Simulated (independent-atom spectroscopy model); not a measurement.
# Microprobe k-ratios of W₂N₃

Material: W₂N₃, density 12.437 g/cm³ (from a DFT-relaxed cell). k-ratios are calculated against notional pure-element standards by Monte Carlo with 8000 tracks; absorption is included, secondary fluorescence is not, and H to Be give no line. Absorption of lines under 1 keV comes from tables that are poor there, so their k-ratios are uncertain by tens of per cent; lines near an edge of the matrix are ill-defined too.

Beam 20 keV at normal incidence, take-off angle 52.5°.

| line | mass share (%) | k-ratio | k / mass fraction | escaping fraction | mean depth (nm) |
| --- | --- | --- | --- | --- | --- |
| W Lα | 89.7 | 0.844 | 0.94 | 0.97 | 170 |
| N Kα | 10.3 | 0.0370 | 0.36 | 0.13 | 260 |

Run: 0.68 s of CPU time on 1 thread of Intel(R) Xeon(R) Processor @ 2.60GHz (shared host), peak memory 0.87 GiB. The time includes the standards where they had not yet been cached.
